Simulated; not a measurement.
## What strain does to SiGe (P6_3mc)

SiGe (P6_3mc) from a database of computed structures, relaxed with r2SCAN. It is hexagonal, P6_3mc (No. 186); a = 3.905 Å, c = 6.451 Å in the conventional setting, 21.30 Å³ an atom. Si has 4 Ge at 2.40–2.41 Å; Ge has 4 Si at 2.40–2.41 Å.

The axes x, y and z are those of this cell:
```
CELL_PARAMETERS angstrom
3.90542 0.00000 0.00000
-1.95271 3.38219 0.00000
0.00000 0.00000 6.45057
ATOMIC_POSITIONS crystal
Si 0.66667 0.33333 0.87452
Si 0.33333 0.66667 0.37452
Ge 0.66667 0.33333 0.50048
Ge 0.33333 0.66667 0.00048
```

Unstrained: The PBE gap is indirect, 0.450 eV (Γ to M), below the direct gap of 0.462 eV at Γ. Least and direct gap differ so little that the kind isn't settled. A second conduction valley, at Γ, lies only 12 meV higher, so their order isn't settled. The r2SCAN gap is indirect, 0.659 eV (Γ to M), below the direct gap of 0.778 eV at Γ. The HSE06 gap is indirect, 0.974 eV (Γ to M), below the direct gap of 1.094 eV at Γ. Meshes: PBE 12×12×4, r2SCAN 12×12×4, HSE06 6×6×4. Strains are changes of length per length. After each strain the atoms were relaxed again with r2SCAN within the symmetry that the strain leaves, so tilts or polar shifts that break it weren't tested; points keep the names that they have in the unstrained zone. Spin-unpolarised throughout; all numbers are computed.

Changes of the least gap in eV (an overlap counts as a negative gap):
```csv
strain,volume change (%),space group,PBE,r2SCAN,HSE06,"energy rise, r2SCAN (meV/atom)"
uniaxial -0.77 % along x,-0.8,Cmc2_1,-0.065,-0.068,-0.068,0.7
```

Uniaxial -0.77 % along x, other directions held. HSE06: the gap goes from 0.974 to 0.906 eV (-0.068 eV); with r2SCAN the top three valence levels at Γ, grouped 2+1 from the top over 328 meV, become 1+1+1 over 401 meV. Stress change with r2SCAN, compression positive: xx +1.41, yy +0.35, zz +0.21 GPa.

Spin-orbit coupling is left out.

The meshes of the hybrids are coarse, so their gaps aren't converged to the digits shown.

The splittings at Γ are without spin-orbit coupling, which regroups them where it is of like size or larger.

Wall time of the runs with 4 atoms in the input: PBE single point (2 runs), 9 to 14 s each; r2SCAN single point (2 runs), 18 to 28 s each; HSE06 single point (2 runs), 3.3 to 7.3 min each. They ran on 4 threads of Arm Neoverse N1 or Intel Xeon at 2.5 GHz (Skylake/Cascade Lake). Launch command of the longest: `dft run input.yaml --threads 4 --pin off --max-ram 4608MiB --backend cpu --events-out ev --progress --plain --runs-dir out`. Each time covers all that its run computed. The hosts were shared, so the times are rough. The program was a development build.
